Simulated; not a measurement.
# How far is this NiPt2 from the hull?

Method: DFT PBE, scalar-relativistic, plane waves, PAW. All cells share a 420 eV cutoff and Γ-centred k meshes spaced at most about 0.3 Å⁻¹ (about 0.25 or finer for metals, 2π included). Spin is collinear.

Energies over the elements count from the elements' standard structures at the same level, with no fitted energy shifts.

Temperature and zero-point effects are left out. These runs have no spin–orbit coupling, which can matter for Pt. The magnetic state reached may not be the lowest.

The competitors are the elements and 3 reference phases of this chemical system (from databases or known types: Ni3Pt, NiPt, NiPt3), relaxed at the same level; other known phases may be missing.

The candidate was reached from: Ni and Pt ordered on hcp sites.

```
Ni Pt
1.0
     2.72981    0.00000    0.00000
    -1.36490    2.36408    0.00000
     0.00000    0.00000   13.38528
Ni Pt
2 4
Direct
  0.33333 0.66667 0.43022
  0.66667 0.33333 0.56978
  0.33333 0.66667 0.09051
  0.66667 0.33333 0.90949
  0.33333 0.66667 0.72760
  0.66667 0.33333 0.27239
```

Problem. Into what would it decompose?

Solution. Its formation energy is 0.054 eV/atom. The lowest competing mixture at this composition is this:

```json
{"phase": "NiPt", "space group": "P4/mmm (No. 123)", "source": "Materials Project", "share of atoms": "0.3333", "ΔE_f (eV/atom)": "-0.093"}
{"phase": "NiPt3", "space group": "Pm-3m (No. 221)", "source": "Materials Project", "share of atoms": "0.6667", "ΔE_f (eV/atom)": "-0.063"}
```

The mixture lies at -0.073 eV/atom, and the candidate lies 127 meV/atom above it. The candidate matches no cell in the subsets of the Crystallography Open Database and the Materials Project at hand. It is metastable at best. Whether it is a true minimum wasn't tested by phonons. It carries parallel moments up to 0.9 μB.
